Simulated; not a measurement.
InSb (wurtzite, P6_3mc) at seven volumes, PBE in a plane-wave PAW code, shape and atoms relaxed at each. One row is withheld.

```json
[
 {"V (Å³/atom)": "33.222", "P (GPa)": "4.34"},
 {"V (Å³/atom)": "34.317", "P (GPa)": "2.63"},
 {"V (Å³/atom)": "35.412", "P (GPa)": "?"},
 {"V (Å³/atom)": "36.507", "P (GPa)": "0.00"},
 {"V (Å³/atom)": "37.603", "P (GPa)": "-1.01"},
 {"V (Å³/atom)": "38.698", "P (GPa)": "-1.85"},
 {"V (Å³/atom)": "39.793", "P (GPa)": "-2.55"}
]
```

### Question
Fit the shown pressures and predict the withheld one.

### Answer
P = (3/2)B₀(x^(7/2) − x^(5/2))[1 + (3/4)(B′ − 4)(x − 1)] with x = (V₀/V)^(2/3). Least squares on the six rows gives V₀ = 36.505 Å³/atom, B₀ = 36.5 GPa, B′ = 4.90. At V = 35.412, x = 1.0205 and P = 1.20 GPa. The run itself gave 1.20 GPa.

The cell is a constructed one: a structure type filled with these elements; neither database checked (COD, Materials Project) lists it. It is not the phase usual at ambient conditions (space group No. 216). The PBE relaxation kept the symmetry of its start; its stability against distortions is not shown here. Scalar-relativistic: spin–orbit coupling is off unless named, which matters more the heavier the elements.

Potentials: the later of the program's two PAW sets.
